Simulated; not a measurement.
CsF:
```
CsF
1.0
    0.00000     2.90566     2.90566
    2.90566     0.00000     2.90566
    2.90566     2.90566     0.00000
Cs F
1 1
Direct
  0.00000   0.00000   0.00000
  0.50000   0.50000   0.50000
```

Relaxed with LDA. Special points in fractions of this cell's reciprocal vectors: Γ (0.000, 0.000, 0.000); X (0.500, 0.000, 0.500); U (0.625, 0.250, 0.625); K (0.375, 0.375, 0.750); L (0.500, 0.500, 0.500); W (0.500, 0.250, 0.750).

Task: List the band energies nearest the valence-band maximum at these points for plane-wave PAW LDA.

Result: In eV from the valence-band maximum; about four levels below and three above (degenerate sets whole), none deeper than 8.9 eV; points with the same levels are listed once.

| k | below | above |
|---|---|---|
| Γ | -4.62 -4.62 -4.62 -0.55 -0.55 -0.55 | 5.46 8.12 8.12 8.12 |
| X | -5.33 -5.33 -0.27 -0.27 0.00 | 5.40 7.83 11.05 |
| U | -5.10 -0.67 -0.61 -0.09 | 6.44 8.90 9.17 |
| L | -4.64 -4.64 -1.21 -1.13 -1.13 | 6.61 9.67 9.67 |
| W | -4.90 -1.08 -0.14 -0.14 | 7.57 7.57 9.00 |

Space group Fm-3m (rock salt). The cell was relaxed with LDA under the symmetry of its start; phonons on a q-mesh show no instability. Spin–orbit coupling is left out wherever it is not named.

Potentials: the later of the program's two PAW sets.
